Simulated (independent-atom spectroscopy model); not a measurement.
# X-ray reflectivity of VO₂ / InP

Calculated: specular X-ray reflectivity by Parratt recursion with Névot-Croce roughness and Henke factors; no beam divergence or background; θ is the grazing angle of incidence, not 2θ. Photon energy 17479.3 eV; layers from the top.

| layer | density (g/cm³) | thickness (nm) | roughness of its top (nm) |
| --- | --- | --- | --- |
| VO₂ | 4.05 | 10 | 0.33 |
| InP | 4.81 | substrate | 0.16 |

```
θ (°)  log₁₀ R
  0.1    -0.01
 0.15    -1.01
  0.2    -1.74
 0.25    -2.13
  0.3    -2.62
 0.35    -2.98
  0.4    -3.11
 0.45    -3.33
  0.5    -3.67
 0.55    -3.87
  0.6    -3.93
 0.65    -4.09
  0.7    -4.38
 0.75    -4.55
  0.8    -4.55
 0.85    -4.69
  0.9    -4.98
 0.95    -5.13
    1    -5.10
 1.05    -5.22
  1.1    -5.52
 1.15    -5.67
  1.2    -5.61
 1.25    -5.71
  1.3    -6.03
 1.35    -6.21
  1.4    -6.10
 1.45    -6.18
  1.5    -6.54
 1.55    -6.76
  1.6    -6.59
 1.65    -6.64
  1.7    -7.04
 1.75    -7.35
  1.8    -7.08
 1.85    -7.10
  1.9    -7.54
 1.95    -8.00
    2    -7.57
 2.05    -7.55
```

The reflectivity stays below one half from 0.15° on. Away from its ends the grid shows 6 minima deeper than 0.02 in log₁₀ R, and log₁₀ R is -7.5 at 2.05°.
